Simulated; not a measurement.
**How far is this AlB2N3 from the hull?**

These are results of DFT PBE, scalar-relativistic, plane waves, PAW, not measurements. All cells share a 420 eV cutoff and Γ-centred k meshes spaced at most about 0.3 Å⁻¹ (2π included). No spin polarisation.

Energies over the elements count from the elements' standard structures at the same level (N₂ as a molecule), with no fitted energy shifts.

These are static total energies at zero pressure. No dispersion correction is applied, so the spacing and binding between layers, chains or molecules are poorly described (BN P6_3/mmc).

The competitors are the elements and 6 reference phases of this chemical system (from databases or known types, among them AlBN2, AlN, B13N2, BN), relaxed at the same level; other known phases may be missing.

The candidate was reached from: B/Al ordered on a cell of BN.

```
CELL_PARAMETERS angstrom
2.32031 -3.96745 0.00000
2.32031 3.96745 0.00000
-1.27656 0.00000 2.97487
ATOMIC_POSITIONS crystal
Al 0.73290 0.73290 0.18949
B 0.32612 0.98488 0.95925
B 0.98488 0.32612 0.95925
N 0.66840 0.29232 0.01843
N 0.99268 0.99268 0.84704
N 0.29232 0.66840 0.01843
```

The lowest competing mixture at this composition:

```csv
phase,space group,source,share of atoms,ΔE_f (eV/atom)
AlN,P6_3mc (No. 186),COD,0.3333,-1.368
BN,P6_3/mmc (No. 194),Materials Project,0.6667,-1.252
```

Q: What are the hull's energy here, the candidate's formation energy and its margin?

A: The hull lies at -1.291 eV/atom, the weighted sum of the last column. The candidate has -1.085 eV/atom, which is 0.21 eV/atom above it. The candidate matches no cell in the subsets of the Crystallography Open Database and the Materials Project at hand. A phase this far over the hull is unlikely to be made.
